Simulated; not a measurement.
RaSe, relaxed from a wurtzite start to space group P6_3/mmc (read at 0.02 Å)

The computed numbers are results of PBE, scalar-relativistic (no spin polarisation) in a plane-wave PAW code at 600 eV, Γ-centred 5×5×4 mesh, 0.05 eV Gaussian smearing; PAW files: the program's generated set soft_2.

```
CELL_PARAMETERS angstrom
11.52380 0.00000 0.00000
-2.88095 4.98995 0.00000
0.00000 0.00000 6.79876
ATOMIC_POSITIONS crystal
Ra 0.33333 0.33333 0.06264
Ra 0.16667 0.66667 0.56264
Se 0.33333 0.33333 0.56256
Se 0.16667 0.66667 0.06256
Ra 0.83333 0.33333 0.06264
Ra 0.66667 0.66667 0.56264
Se 0.83333 0.33333 0.56256
Se 0.66667 0.66667 0.06256
```

This is a trial structure: the heavier alkaline earths' oxides and chalcogenides take the rock-salt structure.

The cell above (space group P6_3/mmc at a tolerance of 0.05 Å) comes from a relaxation within its symmetry on a finer mesh. All atoms were then moved at random (spread 0.05 Å) and the cell was relaxed without symmetry at fixed volume.

What does it relax into?

It returns: the energy ends within 0.1 meV/atom of the undisturbed cell and space group P6_3/mmc is found again (tolerance 0.05 Å). The test covers only distortions that fit this cell.

(step (a selection, trial steps included), E − E(end) (meV/atom)): (1, 10.8), (2, 1.5), (3, 0.0), (4, 0.0)

 Scalar-relativistic only: spin–orbit splittings of the heavy atoms' levels are missing.

Wall time of the runs with 8 atoms in the input, where recorded: PBE single point, 82 s; PBE fixed-volume relaxation, 14 min. They ran on 2 threads (processor not recorded). Each time covers all that its run computed. The program was a development build.
